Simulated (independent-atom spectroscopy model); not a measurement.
KCo₂As₂: microprobe k-ratios

Material: KCo₂As₂, density 5.341 g/cm³ (from a DFT-relaxed cell). k-ratios are calculated against notional pure-element standards by Monte Carlo with 8000 tracks; absorption is included, secondary fluorescence is not, and H to Be give no line.

Beam 15 keV at normal incidence, take-off angle 52.5°.

| line | mass share (%) | k-ratio | k / mass fraction | escaping fraction | mean depth (nm) |
| --- | --- | --- | --- | --- | --- |
| K Kα | 12.7 | 0.130 | 1.02 | 0.89 | 300 |
| Co Kα | 38.4 | 0.387 | 1.01 | 0.98 | 230 |
| As Lα | 48.8 | 0.338 | 0.69 | 0.56 | 340 |

Run: 0.55 s of CPU time on 1 thread of Intel(R) Xeon(R) Processor @ 2.60GHz (shared host), peak memory 0.87 GiB. The time includes the standards where they had not yet been cached.
